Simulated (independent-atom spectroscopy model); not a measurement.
# X-ray reflectivity of Ir / Cu / Pt / SiC

Model calculation of the specular X-ray reflectivity by Parratt recursion with Névot-Croce roughness and Henke factors; no beam divergence or background; θ is the grazing angle of incidence, not 2θ. Photon energy 8047.8 eV; layers from the top.

| layer | density (g/cm³) | thickness (nm) | roughness of its top (nm) |
| --- | --- | --- | --- |
| Ir | 20.44 | 32.8 | 0.46 |
| Cu | 7.94 | 8.11 | 0.38 |
| Pt | 20.81 | 44.9 | 0.7 |
| SiC | 3.21 | substrate | 0.45 |

| θ (°) | log₁₀ R |
| --- | --- |
| 0.06 | -0.01 |
| 0.07 | -0.01 |
| 0.08 | -0.01 |
| 0.09 | -0.01 |
| 0.1 | -0.01 |
| 0.11 | -0.02 |
| 0.12 | -0.02 |
| 0.13 | -0.02 |
| 0.14 | -0.02 |
| 0.15 | -0.02 |
| 0.16 | -0.02 |
| 0.17 | -0.03 |
| 0.18 | -0.03 |
| 0.19 | -0.03 |
| 0.2 | -0.03 |
| 0.21 | -0.03 |
| 0.22 | -0.04 |
| 0.23 | -0.04 |
| 0.24 | -0.04 |
| 0.25 | -0.04 |
| 0.26 | -0.04 |
| 0.27 | -0.05 |
| 0.28 | -0.05 |
| 0.29 | -0.05 |
| 0.3 | -0.05 |
| 0.31 | -0.05 |
| 0.32 | -0.06 |
| 0.33 | -0.06 |
| 0.34 | -0.06 |
| 0.35 | -0.07 |
| 0.36 | -0.07 |
| 0.37 | -0.07 |
| 0.38 | -0.07 |
| 0.39 | -0.08 |
| 0.4 | -0.08 |
| 0.41 | -0.09 |
| 0.42 | -0.09 |
| 0.43 | -0.10 |
| 0.44 | -0.10 |
| 0.45 | -0.11 |
| 0.46 | -0.11 |
| 0.47 | -0.12 |
| 0.48 | -0.13 |
| 0.49 | -0.14 |
| 0.5 | -0.15 |
| 0.51 | -0.16 |
| 0.52 | -0.18 |
| 0.53 | -0.20 |
| 0.54 | -0.23 |
| 0.55 | -0.26 |
| 0.56 | -0.31 |
| 0.57 | -0.38 |
| 0.58 | -0.45 |
| 0.59 | -0.53 |
| 0.6 | -0.61 |
| 0.61 | -0.71 |
| 0.62 | -0.79 |
| 0.63 | -0.83 |
| 0.64 | -0.88 |
| 0.65 | -0.94 |

The reflectivity stays below one half from 0.56° on. Away from its ends the grid shows no minima deeper than 0.02 in log₁₀ R, and log₁₀ R is -0.9 at 0.65°.
